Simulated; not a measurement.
Consider the following.

AlRh₃N:
```
CELL_PARAMETERS angstrom
      4.01030     0.00000     0.00000
      0.00000     4.01030     0.00000
      0.00000     0.00000     4.01030
ATOMIC_POSITIONS crystal
  Al 0.00000 0.00000 0.00000
  Rh 0.00000 0.50000 0.50000
  Rh 0.50000 0.00000 0.50000
  Rh 0.50000 0.50000 0.00000
  N  0.50000 0.50000 0.50000
```
The run is spin-polarised, in the one order tried: ferromagnetic.

This is the r²SCAN-relaxed structure.

Problem. All from r²SCAN in a plane-wave PAW code, unless another level is named. Estimate the Bader charges.

Solution. Al +1.54, Rh -0.18, N -1.02 e.

Problem. And the net moment?

Solution. About 0.1 μB per atom on a 10×10×10 k-mesh, but this is not converged: the moment per cell falls from 1.01 μB (6×6×6) to 0.75 μB (8×8×8) and 0.52 μB (10×10×10), so it is not established that a moment survives on denser meshes.

Space group Pm-3m (anti-perovskite). The start of the workflow was typed in or built on a structure type; neither database checked (COD, Materials Project) lists it. Its standing as an ambient phase is unchecked. The r²SCAN relaxation kept the symmetry of its start; its stability against distortions is not shown here. Magnetic state: ferromagnetic, the only order run, not a proven ground state. The volume moved by 18 % from the start of the relaxation. Other orbital occupations within this spin state were not tried. No Hubbard U is applied.

Potentials: the earlier of the program's two PAW sets. The files were generated under PBE; for other functionals the program regenerates the frozen cores, and for LDA and PBEsol the local potential too.
